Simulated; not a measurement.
Input:

Input:
```yaml
crystal:
  lattice:
    - [0.0, 1.9156304605, 1.9156304605]
    - [1.9156304605, 0.0, 1.9156304605]
    - [1.9156304605, 1.9156304605, 0.0]
  atoms:
    - { symbol: Os, position: [0.0, 0.0, 0.0] }
kpoints:
  mp_grid: { grid: [18, 18, 18] }
hamiltonian:
  xc: r2scan
  pseudopotentials: { kind: paw }
scf:
  occupations: { method: gaussian, width: 0.1 }
relax:
  f_tol: 0.002
  max_steps: 60
  cell: { stress_tol: 0.015 }
output: { eigenvalues: true }
```

Output (shortened):

```
Pseudopotential: Os, paw, valence charge 16
Functional definition: r2SCAN
Crystal: 1 atoms, lattice volume = 14.059 Å³
Basis set: ecut = 500 eV, 339 PW (Γ), exchange–correlation on 80×80×80 points (64 copies of the dense FFT grid, shifted against one another)
Bands: 12, of which v1, the nominal top of the filled ones, is band 8 counted from 1 (7 counted from 0)
Symmetry: 48 space group operations
Space group: Fm-3m (ITA 225), of the structure as read, at distance tolerance 2.4e-5 Å
k-points: 195 of 5832
SCF iter   1: F=—  HF=-11397.464379 eV  |F-HF|=—  |Δ(HF+E_count)|=         —  Δρ=1.01e-2  dr2=5.41e-3  dr2_τ=2.02e-2  ethr=1.77e-3  ⟨swp⟩=5.0  Hψ=12880  notcnv=0
preconditioner: auto → none
SCF iter   2: F=—  HF=-11397.482219 eV  |F-HF|=—  |Δ(HF+E_count)|=   1.78e-2  Δρ=4.34e-3  dr2=5.20e-4  dr2_τ=3.20e-4  ethr=3.38e-5  ⟨swp⟩=2.0  Hψ=5407  notcnv=0  defer=31
SCF iter   3: F=—  HF=-11397.482744 eV  |F-HF|=—  |Δ(HF+E_count)|=   5.26e-4  Δρ=1.36e-3  dr2=4.69e-5  dr2_τ=2.56e-5  ethr=3.25e-6  ⟨swp⟩=2.3  Hψ=2772  notcnv=0  defer=31
SCF iter   4: F=—  HF=-11397.482810 eV  |F-HF|=—  |Δ(HF+E_count)|=   6.63e-5  Δρ=1.15e-4  dr2=7.23e-7  dr2_τ=7.31e-8  ethr=2.93e-7  ⟨swp⟩=2.0  Hψ=3137  notcnv=0  defer=31
iter 5 did not close the SCF: its close was put off for the readings that it lacked (scf_convergence_deferred on its scf_iter line)
SCF iter   5: F=-11397.482813 eV  HF=-11397.482813 eV  |F-HF|=3.80e-8  |Δ(HF+E_count)|=   2.40e-6  Δρ=2.90e-5  dr2=9.77e-8  dr2_τ=1.63e-8  ethr=4.52e-9  ⟨swp⟩=2.0  Hψ=3698  notcnv=0  defer=31
SCF iter   6: F=-11397.482813 eV  HF=-11397.482813 eV  |F-HF|=2.73e-11  |Δ(HF+E_count)|=   4.33e-9  Δρ=3.13e-6  dr2=8.84e-10  dr2_τ=9.06e-11  ethr=6.11e-10  ⟨swp⟩=3.1  Hψ=8457  notcnv=0
SCF 1 converged in 6 iterations: F = -11397.482813 eV  dr2 = 8.84e-10
relax step   1: F+E_penalty+E_count = -11397.48281285 eV  Δ(F+E_penalty+E_count) = +0.000e0 eV  max|allowed force component| = 0.000e0 eV/Å  Δτ_max = 0.0000 Å  P = +0.191 GPa  Ω = 14.059 Å³  (6 SCF iters, dr2 threshold 1.00e-7 eV, accepted)
Crystal: 1 atoms, lattice volume = 14.079 Å³
iter 1 solved again at ethr=1.13e-9 eV; its pass at ethr=3.10e-3 eV (dr2=1.81e-7 eV) is discarded
SCF iter   1: F=—  HF=-11397.482737 eV  |F-HF|=—  |Δ(HF+E_count)|=         —  Δρ=4.68e-5  dr2=1.99e-7  dr2_τ=5.74e-5  ethr=1.13e-9  ⟨swp⟩=3.6  Hψ=17011  notcnv=0
preconditioner: auto → none
SCF iter   2: F=—  HF=-11397.482788 eV  |F-HF|=—  |Δ(HF+E_count)|=   5.09e-5  Δρ=3.74e-5  dr2=1.07e-7  dr2_τ=5.31e-8  ethr=1.13e-9  ⟨swp⟩=2.1  Hψ=3937  notcnv=0
SCF iter   3: F=-11397.482788 eV  HF=-11397.482788 eV  |F-HF|=2.83e-8  |Δ(HF+E_count)|=   1.70e-8  Δρ=1.99e-5  dr2=2.08e-8  dr2_τ=5.17e-9  ethr=5.68e-10  ⟨swp⟩=4.7  Hψ=8580  notcnv=0
SCF 2 converged in 3 iterations: F = -11397.482788 eV  dr2 = 2.08e-8
relax step   2: F+E_penalty+E_count = -11397.48278780 eV  Δ(F+E_penalty+E_count) = +2.505e-5 eV  max|allowed force component| = 0.000e0 eV/Å  Δτ_max = 0.0000 Å  P = -0.389 GPa  Ω = 14.079 Å³  energy of the carried Pulay correction = -1.307e-5 eV  (3 SCF …
Crystal: 1 atoms, lattice volume = 14.066 Å³
iter 1 solved again at ethr=6.75e-10 eV; its pass at ethr=3.10e-3 eV (dr2=1.08e-7 eV) is discarded
SCF iter   1: F=—  HF=-11397.482790 eV  |F-HF|=—  |Δ(HF+E_count)|=         —  Δρ=2.98e-5  dr2=1.08e-7  dr2_τ=2.54e-5  ethr=6.75e-10  ⟨swp⟩=3.0  Hψ=16859  notcnv=0
preconditioner: auto → none
SCF iter   2: F=—  HF=-11397.482812 eV  |F-HF|=—  |Δ(HF+E_count)|=   2.22e-5  Δρ=1.84e-5  dr2=3.54e-8  dr2_τ=2.26e-8  ethr=6.74e-10  ⟨swp⟩=2.0  Hψ=3923  notcnv=0
SCF iter   3: F=—  HF=-11397.482812 eV  |F-HF|=—  |Δ(HF+E_count)|=   6.36e-9  Δρ=8.88e-6  dr2=5.99e-9  dr2_τ=1.30e-9  ethr=2.21e-10  ⟨swp⟩=2.5  Hψ=3428  notcnv=0
SCF iter   4: F=—  HF=-11397.482812 eV  |F-HF|=—  |Δ(HF+E_count)|=   3.44e-9  Δρ=4.34e-6  dr2=2.50e-9  dr2_τ=5.13e-10  ethr=3.74e-11  ⟨swp⟩=2.0  Hψ=3905  notcnv=0
SCF iter   5: F=—  HF=-11397.482812 eV  |F-HF|=—  |Δ(HF+E_count)|=  4.75e-10  Δρ=1.95e-6  dr2=4.76e-10  dr2_τ=4.01e-11  ethr=1.56e-11  ⟨swp⟩=2.1  Hψ=3389  notcnv=0
SCF iter   6: F=—  HF=-11397.482812 eV  |F-HF|=—  |Δ(HF+E_count)|=  1.02e-10  Δρ=8.22e-7  dr2=7.81e-11  dr2_τ=1.06e-11  ethr=2.97e-12  ⟨swp⟩=2.6  Hψ=3443  notcnv=0
SCF iter   7: F=—  HF=-11397.482812 eV  |F-HF|=—  |Δ(HF+E_count)|=    0.00e0  Δρ=4.06e-7  dr2=1.83e-11  dr2_τ=3.37e-12  ethr=4.88e-13 (applied; sched 1.00e-12)  ⟨swp⟩=2.0  Hψ=3151  notcnv=0
SCF iter   8: F=—  HF=-11397.482812 eV  |F-HF|=—  |Δ(HF+E_count)|=    0.00e0  Δρ=1.31e-7  dr2=1.87e-12  dr2_τ=3.69e-13  ethr=1.14e-13 (applied; sched 1.00e-12)  ⟨swp⟩=2.1  Hψ=3184  notcnv=0
SCF iter   9: F=-11397.482812 eV  HF=-11397.482812 eV  |F-HF|=9.09e-12  |Δ(HF+E_count)|=  5.46e-12  Δρ=2.57e-8  dr2=6.66e-14  dr2_τ=1.28e-14  ethr=1.00e-12  ⟨swp⟩=4.1  Hψ=7864  notcnv=0
SCF 3 converged in 9 iterations: F = -11397.482812 eV  dr2 = 6.66e-14
relax step   3: F+E_penalty+E_count = -11397.48281234 eV  Δ(F+E_penalty+E_count) = +5.057e-7 eV  max|allowed force component| = 0.000e0 eV/Å  Δτ_max = 0.0000 Å  P = +0.000 GPa  Ω = 14.066 Å³  energy of the carried Pulay correction = -4.295e-6 eV  (9 SCF iters, accepted)
Crystal: 1 atoms, lattice volume = 14.066 Å³
iter 1 solved again at ethr=2.73e-8 eV; its pass at ethr=3.10e-3 eV (dr2=4.36e-6 eV) is discarded
SCF iter   1: F=—  HF=-11397.482825 eV  |F-HF|=—  |Δ(HF+E_count)|=         —  Δρ=2.47e-6  dr2=1.05e-10  dr2_τ=1.39e-9  ethr=2.73e-8  ⟨swp⟩=2.9  Hψ=18836  notcnv=0
preconditioner: auto → none
SCF iter   2: F=—  HF=-11397.482819 eV  |F-HF|=—  |Δ(HF+E_count)|=   5.84e-6  Δρ=1.25e-6  dr2=2.58e-11  dr2_τ=3.33e-11  ethr=6.56e-13 (applied; sched 1.00e-12)  ⟨swp⟩=3.3  Hψ=4789  notcnv=0
SCF iter   3: F=—  HF=-11397.482819 eV  |F-HF|=—  |Δ(HF+E_count)|=  2.18e-11  Δρ=2.23e-7  dr2=4.58e-12  dr2_τ=2.77e-12  ethr=1.61e-13 (applied; sched 1.00e-12)  ⟨swp⟩=2.0  Hψ=3126  notcnv=0
SCF iter   4: F=-11397.482819 eV  HF=-11397.482819 eV  |F-HF|=3.64e-12  |Δ(HF+E_count)|=  5.46e-12  Δρ=4.21e-8  dr2=1.61e-13  dr2_τ=4.82e-14  ethr=1.00e-12  ⟨swp⟩=2.9  Hψ=9204  notcnv=0
SCF 4 converged in 4 iterations: F = -11397.482819 eV  dr2 = 1.61e-13
relax step   4: F+E_penalty+E_count = -11397.48281941 eV  Δ(F+E_penalty+E_count) = -7.074e-6 eV  max|allowed force component| = 0.000e0 eV/Å  Δτ_max = 0.0000 Å  P = +0.000 GPa  Ω = 14.066 Å³  stress off target by 3.34e-4 GPa  SCF on the basis re-selected at …
basis re-selected at this cell: Δ(F+E_penalty+E_count) = -7.074e-6 eV, ΔP = +0.000 GPa vs the last step
SCF converged after 4 iterations
Stability not checked: this state was not tested for a lower state beside it, because too few of the mixer's solves of this state at the end of the SCF gave a …
Free energy (F): -11397.482819 eV
Harris-Foulkes:  -11397.482819 eV  (|F-HF|=3.64e-12)
Internal energy: -11397.479251 eV  (E = F + TS)
E sigma→0 (E₀):  -11397.481035 eV
Entropy (-TS):   -0.003568 eV (-3.568 meV/atom)
Fermi energy:    25.474695 eV
--- Per-component energies (eV) ---
  E_band       = -84.028224
  E_kinetic    = 563.096687
  E_local      = -789.709558  (includes V_loc(G=0)·N_el)
  E_nonlocal   = -1.331751
  E_hartree    = 328.220562
  E_xc         = -252.958190
  E_vxc        = -314.210405  (∫ρ·V_xc dr)
  E_paw        = -9039.045294  (= ΣΔE_a)
  E_vpaw       = -216.687744  (= ΣTr[D̂ρ^β])
  E_aug_tail   = -0.000149  (compensation charges beyond the density's cutoff)
  E_vtau       = 18.373559  (kinetic-family band-sum trace: ∫τ·v_τ [+ j·A + Jᵃ·Aᵃ] dr)
  E_ewald      = -2205.366546
  E_core_change = -0.385013  (= ΣΔE_core)
  E_smearing   = -0.003568  (= −TS)
  E_closure    = 0.000000  (closes the sum)
  Σ components = -11397.482819   (vs F -11397.482819, Δ=0.00e0)
  [band-id]    e_kinetic+e_local+e_nonlocal+2·e_hartree+e_vxc+e_vpaw+e_augmentation_tail+e_vtau = -84.028237   (vs E_band -84.028224, Δ=-1.30e-5)
--- Forces (eV/Å), atoms counted from 1 ---
  atom   1  Os     0.00000000     0.00000000     0.00000000
  max |Σ_I F_I| component: 0.0 eV/Å
--- Stress (GPa, compression-positive) ---
        0.000334       0.000000       0.000000
        0.000000       0.000334       0.000000
        0.000000       0.000000       0.000334
  P = ⅓ Tr σ = 0.0003 GPa (0.003 kbar)
--- Band table (eV; the first three rows and the last of 195) ---
  k-point 0: bands = ["-62.9711", "-21.1939", "-21.1939", "-21.1939", "14.2601", "22.4394", "22.4394", "22.4394", "25.5755", "25.5755", "39.4363", "45.4692"]
  k-point 1: bands = ["-62.9678", "-21.2304", "-21.1987", "-21.1987", "14.4128", "22.3437", "22.5079", "22.5079", "25.5237", "25.5237", "39.7170", "44.8077"]
  k-point 2: bands = ["-62.9581", "-21.3347", "-21.2124", "-21.2124", "14.8536", "22.0985", "22.6869", "22.6869", "25.4093", "25.4093", "40.4842", "43.4808"]
  k-point 194: bands = ["-62.8223", "-22.0033", "-21.8891", "-21.6252", "19.4204", "20.6139", "21.8072", "24.8161", "28.8177", "35.4017", "35.5229", "36.6029"]
--- Relaxed structure (3 steps of the walk, 2 accepted, 1 SCFs on fresh bases) ---
  F+E_penalty+E_count = -11397.48281941 eV   max|allowed force component| = 0.000e0 eV/Å   (the final SCF, on the basis selected at the relaxed cell)
  cell:  # Å, volume = 14.0657 Å³
    - [0.0, 1.9159195407284226, 1.9159195407284226]
    - [1.9159195407284226, 0.0, 1.9159195407284226]
    - [1.9159195407284226, 1.9159195407284226, 0.0]
  atoms:
    - { symbol: Os, position: [0.0, 0.0, 0.0] }
```

Cost: roughly 21 core-seconds on shared cores.

The cell is a constructed one: a structure type filled with these elements; the Crystallography Open Database files this formula in space group No. 225, but the cells were not matched. It is not the phase usual at ambient conditions (space group No. 194). Symmetry was held in the r²SCAN relaxation; its stability against distortions is not shown here. No spin polarisation was allowed. Scalar-relativistic: spin–orbit coupling is off unless named, which matters more the heavier the elements.

Potentials: the later of the program's two PAW sets.

The program is a plane-wave DFT code.
